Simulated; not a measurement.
Ε∞ from LDA minus that from PBE (% of the latter), each on its own relaxed cell (plane waves, PAW; no spin–orbit coupling, no Hubbard U), by class (classes overlap):

| class | phases | mean | median | mean absolute | 10th percentile | 90th percentile | share above zero (%) |
|---|---|---|---|---|---|---|---|
| halides | 22 | 10 | 8 | 10 | 4 | 17 | 100 |
| sulfides, selenides and tellurides | 12 | 5 | 4 | 5 | 3 | 8 | 92 |
| crystals with elements from indium on | 15 | 7 | 3 | 8 | -1 | 19 | 87 |
| all crystals | 62 | 5 | 4 | 6 | -3 | 11 | 77 |

Some cases that may be named, with their rank among the 62 from the lowest: SnO2, rutile -6 % (rank 1); GaN, zinc blende -6 % (rank 2); NaF, rock salt 4 % (rank 31); KZnF3, cubic perovskite 4 % (rank 32); AgBr, rock salt 17 % (rank 59); AgCl, rock salt 18 % (rank 60).

The phases are those computed here (of each formula those with measured values and the lowest at some level), not a balanced benchmark, and neither functional is the truth. Pairs that end in unlike spin orders or unlike minima (c/a over 6 % apart, 30 % for weakly bound crystals), magnets with 4f shells, solids of gases and phases set aside for tests are left out.

1 hold 4f electrons in the valence, where a lower state may exist.

All cells were relaxed under the symmetry of their starts (and spin orders); stability against distortions was not tested throughout. Named crystals with no word on spin ran without spin polarisation. Scalar-relativistic: spin–orbit coupling is off unless named, which matters more the heavier the elements.

Potentials: the later of the program's two PAW sets.

The program is a plane-wave DFT code.
